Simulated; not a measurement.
MnGePd:
```yaml
crystal:
  lattice:
    - [6.61083, 0.00000, 0.00000]
    - [-3.30542, 5.72515, 0.00000]
    - [0.00000, 0.00000, 3.66019]
  atoms:
    - { symbol: Ge, position: [0.33333, 0.66667, 0.00000] }
    - { symbol: Ge, position: [0.66667, 0.33333, 0.00000] }
    - { symbol: Ge, position: [0.00000, 0.00000, 0.50000] }
    - { symbol: Pd, position: [0.26012, 0.00000, 0.00000] }
    - { symbol: Pd, position: [0.73988, 0.73988, 0.00000] }
    - { symbol: Pd, position: [0.00000, 0.26012, 0.00000] }
    - { symbol: Mn, position: [0.58827, 0.00000, 0.50000] }
    - { symbol: Mn, position: [0.41173, 0.41173, 0.50000] }
    - { symbol: Mn, position: [0.00000, 0.58827, 0.50000] }
```
The run is spin-polarised; directions of the spins, atom by atom: ↓ ↓ ↓ 0 0 0 ↑ ↑ ↑.

Relaxed with r²SCAN. Special points in fractions of this cell's reciprocal vectors: Γ (0.000, 0.000, 0.000); M (0.500, 0.000, 0.000); K (0.333, 0.333, 0.000); A (0.000, 0.000, 0.500); L (0.500, 0.000, 0.500); H (0.333, 0.333, 0.500).

List the band energies nearest the Fermi level at these points for r²SCAN in a plane-wave PAW code.

In eV from the Fermi level; about four levels below and three above (degenerate sets whole), none deeper than 8.9 eV; points with the same levels are listed once.

| k | below | above |
|---|---|---|
| Γ ↑ | -2.01 -2.01 -1.79 -0.17 | 3.26 3.74 3.74 |
| M ↑ | -2.28 -2.19 -1.35 -1.17 | 0.23 1.14 1.55 |
| K ↑ | -2.19 -2.19 -1.97 -1.97 -1.80 | 1.35 1.53 1.53 |
| A ↑ | -0.91 -0.91 -0.64 -0.56 | 0.24 0.97 0.97 |
| L ↑ | -2.14 -2.12 -2.05 -0.39 | 0.34 1.29 1.89 |
| H ↑ | -2.29 -2.29 -2.12 -2.12 | 0.36 0.77 0.77 |
| Γ ↓ | -2.64 -2.64 -1.96 -0.66 -0.35 | 0.35 0.41 0.41 |
| M ↓ | -0.95 -0.82 -0.34 -0.06 | 0.03 0.47 0.51 |
| K ↓ | -0.59 -0.59 -0.03 -0.03 | 0.14 0.35 0.58 0.58 |
| A ↓ | -1.79 -1.71 -1.42 -1.42 | 1.03 1.03 1.26 1.26 |
| L ↓ | -1.48 -1.48 -1.33 -1.29 -0.48 | 1.11 1.24 1.33 |
| H ↓ | -1.73 -1.39 -1.39 -0.35 | 1.26 1.30 1.30 |

Space group P-62m. The workflow started from an entry of the Crystallography Open Database (COD). Whether it is the stable phase at ambient conditions was not checked. Symmetry was held in the r²SCAN relaxation; whether a distortion lowers the energy is not shown. Spin order of the final state: the Mn moments are parallel (ferromagnetic), with small opposite moments on Ge; 3 collinear starts, all with parallel Mn moments, ended in this same state on coarse meshes. Antiparallel Mn moments were not tried, so it is not a proven ground state. Other orbital occupations within this spin state were not tried. Spin–orbit coupling is left out wherever it is not named.

Potentials: the later of the program's two PAW sets.
